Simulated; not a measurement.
A run. Input:

Input:
```yaml
crystal:
  lattice:
    - [4.4128394584, 0.0, 0.0]
    - [-2.2064197292, 3.8216310738, 0.0]
    - [0.0, 0.0, 26.0]
  periodic: [true, true, false]
  atoms:
    - { symbol: Au, position: [0.3333333333, 0.6666666667, 0.5] }
    - { symbol: Au, position: [0.6666666667, 0.3333333333, 0.5] }
kpoints:
  mp_grid: { grid: [18, 18, 1] }
hamiltonian:
  xc: r2scan
  dispersion: d4
  pseudopotentials: { kind: paw }
scf:
  occupations: { method: gaussian, width: 0.1 }
relax:
  f_tol: 0.002
  max_steps: 80
  cell: { stress_2d_tol: 0.01 }
output:
  eigenvalues: true
```

Output (shortened):

```
Pseudopotential: Au, paw, valence charge 19
Functional definition: r2SCAN
Crystal: 2 atoms, lattice volume = 438.470 Å³
Basis set: ecut = 500 eV, 10991 PW (Γ), exchange–correlation on 144×144×768 points (64 copies of the dense FFT grid, shifted against one another)
Bands: 23, of which v1, the nominal top of the filled ones, is band 19 counted from 1 (18 counted from 0)
Symmetry: 24 space group operations
Space group: P6/mmm (ITA 191), of the structure as read, at distance tolerance 7.6e-5 Å
k-points: 37 of 324
SCF iter   1: F=—  HF=-26324.908238 eV  |F-HF|=—  |Δ(HF+E_count)|=         —  Δρ=4.37e-3  dr2=9.79e-2  dr2_τ=2.31e-2  ethr=1.77e-3  ⟨swp⟩=13.8  Hψ=6202  notcnv=0
preconditioner: auto → LDOS
SCF iter   2: F=—  HF=-26324.972253 eV  |F-HF|=—  |Δ(HF+E_count)|=   6.40e-2  Δρ=6.63e-3  dr2=2.09e-1  dr2_τ=1.99e-2  ethr=2.58e-4  ⟨swp⟩=3.8  Hψ=2537  notcnv=0  recentre
SCF iter   3: F=—  HF=-26324.916288 eV  |F-HF|=—  |Δ(HF+E_count)|=   5.60e-2  Δρ=4.17e-4  dr2=4.81e-4  dr2_τ=8.15e-5  ethr=2.58e-4  ⟨swp⟩=3.5  Hψ=1930  notcnv=0
SCF iter   4: F=—  HF=-26324.916658 eV  |F-HF|=—  |Δ(HF+E_count)|=   3.69e-4  Δρ=1.13e-4  dr2=4.97e-5  dr2_τ=6.64e-6  ethr=1.27e-6  ⟨swp⟩=3.8  Hψ=2312  notcnv=0
SCF iter   5: F=—  HF=-26324.916655 eV  |F-HF|=—  |Δ(HF+E_count)|=   2.30e-6  Δρ=3.14e-5  dr2=3.56e-6  dr2_τ=2.92e-7  ethr=1.31e-7  ⟨swp⟩=3.0  Hψ=1604  notcnv=0
SCF iter   6: F=-26324.916655 eV  HF=-26324.916655 eV  |F-HF|=5.06e-8  |Δ(HF+E_count)|=   1.91e-7  Δρ=4.91e-6  dr2=6.69e-8  dr2_τ=1.97e-8  ethr=2.63e-10  ⟨swp⟩=14.8  Hψ=7034  notcnv=0
SCF 1 converged in 6 iterations: F = -26324.916655 eV  dr2 = 6.69e-8
relax step   1: F+E_penalty+E_count = -26324.91665506 eV  Δ(F+E_penalty+E_count) = +0.000e0 eV  max|allowed force component| = 2.961e-16 eV/Å  Δτ_max = 0.0000 Å  P = +0.023 N/m  Ω = 438.470 Å³  fix = [c, alpha, beta]  reactions: c +0.000 N/m  (6 SCF iters, …
Crystal: 2 atoms, lattice volume = 438.678 Å³
iter 1 solved again at ethr=3.23e-9 eV; its pass at ethr=3.10e-3 eV (dr2=1.23e-6 eV) is discarded
SCF iter   1: F=—  HF=-26324.916635 eV  |F-HF|=—  |Δ(HF+E_count)|=         —  Δρ=2.47e-5  dr2=2.67e-6  dr2_τ=1.59e-5  ethr=3.23e-9  ⟨swp⟩=4.3  Hψ=5297  notcnv=0
preconditioner: auto → LDOS
SCF iter   2: F=—  HF=-26324.916656 eV  |F-HF|=—  |Δ(HF+E_count)|=   2.11e-5  Δρ=4.35e-5  dr2=8.96e-6  dr2_τ=7.21e-7  ethr=3.23e-9  ⟨swp⟩=3.4  Hψ=1929  notcnv=0  recentre
SCF iter   3: F=—  HF=-26324.916654 eV  |F-HF|=—  |Δ(HF+E_count)|=   2.29e-6  Δρ=6.20e-6  dr2=1.26e-7  dr2_τ=9.85e-9  ethr=3.23e-9  ⟨swp⟩=3.0  Hψ=1977  notcnv=0
SCF iter   4: F=-26324.916654 eV  HF=-26324.916654 eV  |F-HF|=2.42e-9  |Δ(HF+E_count)|=   1.50e-8  Δρ=5.65e-7  dr2=8.80e-10  dr2_τ=1.40e-10  ethr=3.57e-12  ⟨swp⟩=9.2  Hψ=6558  notcnv=0
SCF 2 converged in 4 iterations: F = -26324.916654 eV  dr2 = 8.80e-10
relax step   2: F+E_penalty+E_count = -26324.91665364 eV  Δ(F+E_penalty+E_count) = +1.416e-6 eV  max|allowed force component| = 3.331e-16 eV/Å  Δτ_max = 0.0000 Å  P = +0.004 N/m  Ω = 438.678 Å³  energy of the carried Pulay correction = -8.284e-6 eV  fix = [c, …
Crystal: 2 atoms, lattice volume = 438.678 Å³
iter 1 solved again at ethr=2.96e-6 eV; its pass at ethr=3.10e-3 eV (dr2=1.12e-3 eV) is discarded
SCF iter   1: F=—  HF=-26324.916652 eV  |F-HF|=—  |Δ(HF+E_count)|=         —  Δρ=1.66e-6  dr2=6.99e-9  dr2_τ=3.07e-9  ethr=2.96e-6  ⟨swp⟩=5.0  Hψ=9153  notcnv=0
preconditioner: auto → LDOS
SCF iter   2: F=—  HF=-26324.916663 eV  |F-HF|=—  |Δ(HF+E_count)|=   1.15e-5  Δρ=2.02e-6  dr2=1.53e-8  dr2_τ=1.93e-9  ethr=1.84e-11  ⟨swp⟩=7.5  Hψ=4008  notcnv=0
SCF iter   3: F=—  HF=-26324.916663 eV  |F-HF|=—  |Δ(HF+E_count)|=   2.22e-9  Δρ=7.55e-7  dr2=1.45e-9  dr2_τ=1.76e-10  ethr=1.84e-11  ⟨swp⟩=3.4  Hψ=1964  notcnv=0
SCF iter   4: F=—  HF=-26324.916663 eV  |F-HF|=—  |Δ(HF+E_count)|=  3.42e-10  Δρ=5.74e-7  dr2=1.10e-9  dr2_τ=1.45e-10  ethr=3.81e-12  ⟨swp⟩=2.8  Hψ=1559  notcnv=0
SCF iter   5: F=—  HF=-26324.916663 eV  |F-HF|=—  |Δ(HF+E_count)|=  4.33e-10  Δρ=5.71e-8  dr2=1.00e-11  dr2_τ=2.10e-12  ethr=2.90e-12  ⟨swp⟩=3.1  Hψ=1589  notcnv=0
SCF iter   6: F=—  HF=-26324.916663 eV  |F-HF|=—  |Δ(HF+E_count)|=  6.55e-11  Δρ=3.61e-8  dr2=4.32e-12  dr2_τ=6.75e-13  ethr=2.63e-14 (applied; sched 1.00e-12)  ⟨swp⟩=3.1  Hψ=2021  notcnv=0
SCF iter   7: F=-26324.916663 eV  HF=-26324.916663 eV  |F-HF|=3.64e-11  |Δ(HF+E_count)|=  1.09e-11  Δρ=1.30e-8  dr2=5.54e-13  dr2_τ=1.82e-14  ethr=1.00e-12  ⟨swp⟩=10.0  Hψ=6144  notcnv=0
SCF 3 converged in 7 iterations: F = -26324.916663 eV  dr2 = 5.54e-13
relax step   3: F+E_penalty+E_count = -26324.91666308 eV  Δ(F+E_penalty+E_count) = -9.434e-6 eV  max|allowed force component| = 2.961e-16 eV/Å  Δτ_max = 0.0000 Å  P = +0.004 N/m  Ω = 438.678 Å³  fix = [c, alpha, beta]  reactions: c +0.000 N/m  stress off …
basis re-selected at this cell: Δ(F+E_penalty+E_count) = -9.434e-6 eV, ΔP = +0.000 N/m vs the last step
the relaxation is at rest under the 24 symmetry operations that the run kept from its start: a minimum is not shown …
SCF converged after 7 iterations
Free energy (F): -26324.916663 eV
Harris-Foulkes:  -26324.916663 eV  (|F-HF|=3.64e-11)
Internal energy: -26324.914923 eV  (E = F + TS)
E sigma→0 (E₀):  -26324.915793 eV
Entropy (-TS):   -0.001740 eV (-0.870 meV/atom)
Fermi energy:    -5.873978 eV
--- Per-component energies (eV) ---
  E_band       = -1400.434604
  E_kinetic    = 1210.911575
  E_local      = -50912.547890  (includes V_loc(G=0)·N_el)
  E_nonlocal   = 150.824238
  E_hartree    = 24735.582764
  E_xc         = -433.631021
  E_vxc        = -611.599037  (∫ρ·V_xc dr)
  E_paw        = -19462.876178  (= ΣΔE_a)
  E_vpaw       = -752.298609  (= ΣTr[D̂ρ^β])
  E_aug_tail   = 0.001483  (compensation charges beyond the density's cutoff)
  E_vtau       = 43.108164  (kinetic-family band-sum trace: ∫τ·v_τ [+ j·A + Jᵃ·Aᵃ] dr)
  E_ewald      = 18387.280820
  E_disp       = -0.108066  (pairwise vdW)
  E_core_change = -0.352647  (= ΣΔE_core)
  E_smearing   = -0.001740  (= −TS)
  E_closure    =  0.000000  (closes the sum)
  Σ components = -26324.916663   (vs F -26324.916663, Δ=0.00e0)
  [band-id]    e_kinetic+e_local+e_nonlocal+2·e_hartree+e_vxc+e_vpaw+e_augmentation_tail+e_vtau = -1400.434549   (vs E_band -1400.434604, Δ=5.45e-5)
--- Forces (eV/Å), atoms counted from 1 ---
  atom   1  Au     0.00000000     0.00000000     0.00000000
  atom   2  Au     0.00000000     0.00000000     0.00000000
  max |Σ_I F_I| component: 0.0 eV/Å
--- 2D stress c σ (N/m, compression-positive) ---
        0.004083       0.000000       0.000000
        0.000000       0.004083       0.000000
        0.000000       0.000000       0.000000
  P = ½ c Tr σ = 0.0041 N/m
--- Band table (eV; the first three rows and the last of 37) ---
  k-point 0: bands = ["-112.2605", "-112.2182", "-63.4113", "-63.4113", "-63.0751", "-63.0751", "-62.8753", "-62.8037", "-11.6739", "-9.6200", "-9.6200", "-9.4313", "-9.4313", "-9.0147", "-9.0147", "-8.6099", "-7.5842", "-7.5842", "-7.5034", "-3.3238", …
  k-point 1: bands = ["-112.2603", "-112.2185", "-63.4121", "-63.4094", "-63.0771", "-63.0743", "-62.8748", "-62.8042", "-11.6467", "-9.7094", "-9.7064", "-9.4401", "-9.4271", "-8.9285", "-8.9035", "-8.5978", "-7.6058", "-7.5736", "-7.5092", "-3.2681", …
  k-point 2: bands = ["-112.2594", "-112.2193", "-63.4142", "-63.4036", "-63.0830", "-63.0721", "-62.8734", "-62.8057", "-11.5679", "-9.8869", "-9.8833", "-9.4647", "-9.4150", "-8.7451", "-8.6653", "-8.5623", "-7.6660", "-7.5437", "-7.5253", "-3.1057", …
  k-point 36: bands = ["-112.2394", "-112.2394", "-63.4460", "-63.2442", "-63.2442", "-63.0395", "-62.8395", "-62.8395", "-11.2499", "-10.4176", "-10.4176", "-9.8559", "-8.7159", "-8.7159", "-8.0064", "-8.0064", "-7.1395", "-6.1406", "-5.9270", "-5.9270", …
  ° read free of the cell's end (the report's vacuum.weakly_bound_levels)
--- Relaxed structure (2 steps of the walk, 2 accepted, 1 SCFs on fresh bases) ---
  F+E_penalty+E_count = -26324.91666308 eV   max|allowed force component| = 2.961e-16 eV/Å   (the final SCF, on the basis selected at the relaxed cell)
  cell:  # Å, volume = 438.6777 Å³
    - [4.413882894418833, 0.0, 1.1026767511991883e-83]
    - [-2.2069414472094167, 3.822534715896297, -3.6852691428435565e-84]
    - [6.496858950214729e-83, 1.2437354371498815e-83, 26.0]
  atoms:
    - { symbol: Au, position: [0.33333333333333326, 0.6666666666666665, 0.5] }
    - { symbol: Au, position: [0.6666666666666666, 0.33333333333333326, 0.5] }
```

Cost: very roughly 2.2 core-minutes on shared cores.

The layer was typed in or built on a layer type; whether it exists free-standing was not checked. It is flat by the symmetry kept. Symmetry was held in the r²SCAN+D4 relaxation; whether a distortion lowers the energy is not shown. The pairwise dispersion correction was not fitted to metals. Spin–orbit coupling is left out wherever it is not named.

Potentials: the later of the program's two PAW sets.

The program is a plane-wave DFT code.
